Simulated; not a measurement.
**Calculated with an electronic-structure code: TePd, settings compared**

The command:

```bash
dft run input.yaml --threads 1 --pin off --max-ram 2560MiB --backend cpu --events-out ev --progress --plain --runs-dir out
```

Input:

```yaml
crystal:
  lattice:
    - [0.0, 3.01123927, 3.01123927]
    - [3.01123927, 0.0, 3.01123927]
    - [3.01123927, 3.01123927, 0.0]
  atoms:
    - { symbol: Pd, position: [0.0, 0.0, 0.0] }
    - { symbol: Te, position: [0.25, 0.25, 0.25] }
  symmetry: { tolerance: 0.0003 }
kpoints:
  mp_grid: { grid: [5, 5, 5], shift: [0, 0, 0] }
magnetization:
  spin_polarized: false
scf:
  occupations: { method: fermi_dirac }
hamiltonian:
  pseudopotentials: { kind: paw }
  xc: pbesol
basis:
  ecutwfc: 420
output:
  forces: true
  stress: true
  eigenvalues: true
relax:
  max_steps: 40
  cell: {}
```

Origin of the cell: a known structure type with other elements, at an estimated volume, so it need not be a known compound.

The smearing width isn't typed, so it takes its default of 0.1 eV.

Output of this run (shortened):

```
Pseudopotentials: kind: paw
Pseudopotential: Pd, paw, valence charge 18, recommended cutoff 420 eV (normal), Pd.paw
Pseudopotential: Te, paw, valence charge 16, recommended cutoff 420 eV (normal), Te.paw
Functional definition: PBEsol
  exchange = pbesol_x
  correlation = pbesol_c
Crystal: 2 atoms, lattice volume = 54.609 Å³
Basis set: ecut = 420 eV, 1067 PW (Γ), exchange–correlation on 60×60×60 points (8 copies of the dense FFT grid, shifted against one another)
Bands: 21, of which v1, the nominal top of the filled ones, is band 17 counted from 1 (16 counted from 0)
Symmetry: 24 space group operations
Space group: F-43m (ITA 216), of the structure as read, at distance tolerance 1.1e-3 Å
k-points: 10 of 125 (time reversal used)
[… 4 lines left out …]
Initial density: superposition of atomic densities (neutral atoms: chi_scale 0, normalization atom), corrected by the library's trained network
Functional: x = pbesol(κ = 0.804, μ = 0.123457), c = pbesol(β = 0.046)
SCF iter   1: F=—  HF=-13808.369090 eV  Δρ=7.99e-3  dr2=4.74e-2
SCF iter   2: F=—  HF=-13808.361432 eV  Δρ=2.57e-3  dr2=3.71e-3
SCF iter   3: F=—  HF=-13808.360726 eV  Δρ=1.89e-3  dr2=2.18e-3
SCF iter   4: F=—  HF=-13808.360245 eV  Δρ=1.54e-4  dr2=1.40e-5
SCF iter   5: F=—  HF=-13808.360244 eV  Δρ=2.80e-5  dr2=6.15e-7
SCF iter   6: F=-13808.360244 eV  HF=-13808.360244 eV  Δρ=5.98e-6  dr2=2.63e-8
relax step   1: F+E_penalty+E_count = -13808.360244 eV  Δ(F+E_penalty+E_count) = +0.000e0 eV  max|allowed force component| = 3.007e-17 eV/Å  Δτ_max = 0.0000 Å  P = -2.713 GPa  Ω = 54.609 Å³ […]
relax step   2: F+E_penalty+E_count = -13808.371097 eV  Δ(F+E_penalty+E_count) = -1.085e-2 eV  max|allowed force component| = 1.156e-17 eV/Å  Δτ_max = 0.0000 Å  P = +1.983 GPa  Ω = 51.403 Å³ […]
relax step   3: F+E_penalty+E_count = -13808.378115 eV  Δ(F+E_penalty+E_count) = -7.018e-3 eV  max|allowed force component| = 1.099e-17 eV/Å  Δτ_max = 0.0000 Å  P = -0.147 GPa  Ω = 52.710 Å³ […]
relax step   4: F+E_penalty+E_count = -13808.378177 eV  Δ(F+E_penalty+E_count) = -6.184e-5 eV  max|allowed force component| = 8.095e-18 eV/Å  Δτ_max = 0.0000 Å  P = -0.007 GPa  Ω = 52.617 Å³ […]
relax step   5: F+E_penalty+E_count = -13808.377763 eV  Δ(F+E_penalty+E_count) = +4.134e-4 eV  max|allowed force component| = 1.041e-17 eV/Å  Δτ_max = 0.0000 Å  P = -0.002 GPa  Ω = 52.617 Å³  stress off target by 1.63e-3 GPa […]
SCF 5 converged in 6 iterations: F = -13808.377763 eV  dr2 = 1.35e-12
basis re-selected at this cell: Δ(F+E_penalty+E_count) = +4.134e-4 eV, ΔP = +0.006 GPa vs the last step (what re-selecting the basis moved, of the pressure what is left beyond the Pulay corre […]
SCF converged after 6 iterations
Free energy (F): -13808.377763 eV
Harris-Foulkes:  -13808.377763 eV  (|F-HF|=1.82e-12)
Internal energy: -13808.309411 eV  (E = F + TS)
E sigma→0 (E₀):  -13808.343587 eV
Entropy (-TS):   -0.068352 eV (-34.176 meV/atom)
Fermi energy:    10.610765 eV
--- Per-component energies (eV) ---
  E_band       = -547.402406
  E_kinetic    = 695.901480
  E_local      = -4026.643931  (includes V_loc(G=0)·N_el)
  E_nonlocal   = -87.864335
  E_hartree    = 1949.291372
  E_xc         = -290.696084
  E_vxc        = -314.932490  (∫ρ·V_xc dr)
  E_paw        = -8271.182707  (= ΣΔE_a)
  E_vpaw       = -712.445946  (= ΣTr[D̂ρ^β])
  E_aug_tail   = 0.000023  (compensation charges beyond the density's cutoff)
  E_ewald      = -3777.792567
  E_core_change = 0.677339  (= ΣΔE_core)
  E_smearing   = -0.068352  (= −TS)
  Σ components = -13808.377763   (vs F -13808.377763, Δ=0.00e0)
--- Forces (eV/Å), atoms counted from 1 ---
  atom   1  Pd    -0.000000    -0.000000     0.000000
  atom   2  Te    -0.000000     0.000000     0.000000
  max |Σ_I F_I| component: 8.56e-17 eV/Å
--- Stress (GPa, compression-positive) ---
       -0.001632       0.000000       0.000000
        0.000000      -0.001632       0.000000
        0.000000      -0.000000      -0.001632
  P = ⅓ Tr σ = -0.0016 GPa (-0.016 kbar)
--- Relaxed structure (4 steps of the walk, 4 accepted, 1 SCFs on fresh bases) ---
  F+E_penalty+E_count = -13808.377763 eV   max|allowed force component| = 1.041e-17 eV/Å   (the final SCF, on the basis selected at the relaxed cell)
  cell:  # Å, volume = 52.6173 Å³
    - [0.0, 2.974173, 2.974173]
    - [2.974173, 0.0, 2.974173]
    - [2.974173, 2.974173, 0.0]
  atoms:
    - { symbol: Pd, position: [0.0, 0.0, 0.0] }
    - { symbol: Te, position: [0.250000, 0.250000, 0.250000] }
```

The same input was run again with these changes:

1. `magnetization` { spin_polarized: false } → { spin_polarized: true } (starts: ferro); typed moments: Pd1 2, Te2 3
2. `hamiltonian.hubbard` default → { sites: [{ species: Pd, l: d, u_eff: 8.0 }], double_counting: fll }; `basis.ecutwfc` 420 → "51.4 Ry"
3. `scf.occupations.method` fermi_dirac → gaussian; `scf.occupations.width` default → 0.3; typed moments: none
4. `scf.eigensolver.kind` default → davidson; `basis.precision` default → f64

| run | end | SCF iterations | volume (Å³/atom) | max force component (eV/Å) | gap on mesh (eV) | moment (μB) | ΔE(σ→0) (meV/atom) |
| --- | --- | --- | --- | --- | --- | --- | --- |
| base | converged | 27 | 26.31 | 0.000 | none | – | 0 |
| 1 | converged | 47 | 26.31 | 0.000 | none | 0.00 | 0.00 |
| 2 | converged | 29 | 26.39 | 0.000 | none | – | – |
| 3 | converged | 27 | 26.31 | 0.000 | – | – | -2.01 |
| 4 | converged | 27 | 26.31 | 0.000 | none | – | 0.00 |

Energies are compared only where functional, datasets, charge and starting cell are the same.

Caveats of the base run: no spin-orbit coupling, though heavy elements are present; the k mesh is coarse if the cell is a metal; the relaxation held the start's symmetry, so the end may be a saddle point.

Run 1: a starting moment was lost.
Run 3: wide smearing.

The base run ran for 6.3 s on 1 thread of AMD EPYC 7R13 Processor (Zen 3), on a shared host, peak memory 0.35 GiB, from the program's own first density.
